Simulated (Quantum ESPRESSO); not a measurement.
Field gradients of HfO₂ from a PBE PAW density (pw.x of a modified build of Quantum ESPRESSO, JTH datasets) with the all-electron reconstruction of Petrilli and co-workers. The input of pw.x:

```
&CONTROL
  calculation = 'scf'
  prefix = 'x'
  pseudo_dir = './pseudo'
  outdir = './out'
  tprnfor = .true.
/
&SYSTEM
  ibrav = 0
  nat = 6
  ntyp = 2
  ecutwfc = 45
  ecutrho = 180
  occupations = 'fixed'
  nbnd = 28
/
&ELECTRONS
  conv_thr = 1e-11
/
ATOMIC_SPECIES
Hf 178.490 Hf.GGA_PBE-JTH.UPF
O 15.999 O.GGA_PBE-JTH.UPF
CELL_PARAMETERS angstrom
    3.558020000000     0.000000000000     0.000000000000
    0.000000000000     3.558020000000     0.000000000000
    0.000000000000     0.000000000000     5.171860000000
ATOMIC_POSITIONS crystal
Hf     0.500000000000     0.500000000000     0.500000000000
Hf     0.000000000000     0.000000000000     0.000000000000
O      0.000000000000     0.500000000000     0.689475838596
O      0.000000000000     0.500000000000     0.189475838596
O      0.500000000000     0.000000000000     0.810524161404
O      0.500000000000     0.000000000000     0.310524161404
K_POINTS automatic
6 6 5 0 0 0
```
The cell was made here from a computed Materials Project entry: O3 and its equivalents moved by 0.04 Å along (0.00, 0.00, -1.00), space group kept. The parent is HfO2 in P4₂/nmc. Stability against distortions was not tested. The run has no spin polarisation.

Vzz is the sum of three terms, each taken along its main axis: the smooth valence density, the ions (nucleus and frozen core) with the augmentation charges of all other spheres, and the all-electron minus smooth density in the atom's own sphere. The split hangs on the datasets.  Cores are frozen. Against all-electron runs on small test molecules, this scheme's |Vzz| missed by −2 to +6 % on O. Hf had no test against all-electron runs. Spin–orbit coupling is left out, a limit on Hf.

```tsv
site	smooth valence density	ions and other spheres	own sphere	Vzz (a.u.)
Hf (atoms 1, 2)	0.047	-0.040	…	…
O (atoms 3, 4, 5, 6)	0.166	-0.148	…	…
```

Q: Complete the blanks.

A: 
- Hf (atoms 1, 2), own sphere: 1.853
- Hf (atoms 1, 2), Vzz (a.u.): 1.860
- O (atoms 3, 4, 5, 6), own sphere: 0.104
- O (atoms 3, 4, 5, 6), Vzz (a.u.): 0.122
